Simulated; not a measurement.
Mo$_{2}$CCl$_{2}$:
```yaml
crystal:
  lattice:
    - [3.11041, 0.00000, 0.00000]
    - [-1.55520, 2.69369, 0.00000]
    - [0.00000, 0.00000, 38.00000]
  atoms:
    - { symbol: Cl, position: [0.00000, 0.00000, 0.42081] }
    - { symbol: Mo, position: [0.66667, 0.33333, 0.46962] }
    - { symbol: C, position: [0.00000, 0.00000, 0.50000] }
    - { symbol: Mo, position: [0.33333, 0.66667, 0.53038] }
    - { symbol: Cl, position: [0.00000, 0.00000, 0.57919] }
```
Free-standing layer in the xy plane with vacuum along z and no interaction between images.

Relaxed with r²SCAN+D4.

Problem. All from r²SCAN+D4 in a plane-wave PAW code, unless another level is named. Give the dynamical stability at Γ.

Solution. no clearly imaginary mode.

Problem. What about the highest zone-centre frequency?

Solution. 72.5 meV.

Problem. Give the Bader charges.

Solution. Cl -0.57, Mo +1.28, C -1.42 e.

Space group P-3m1 (M2XT2 MXene (hcp sites)-type). The layer was typed in or built on a layer type; whether it exists free-standing was not checked. The r²SCAN+D4 relaxation kept the symmetry of its start. The run is not spin-polarised.

Potentials: the later of the program's two PAW sets.
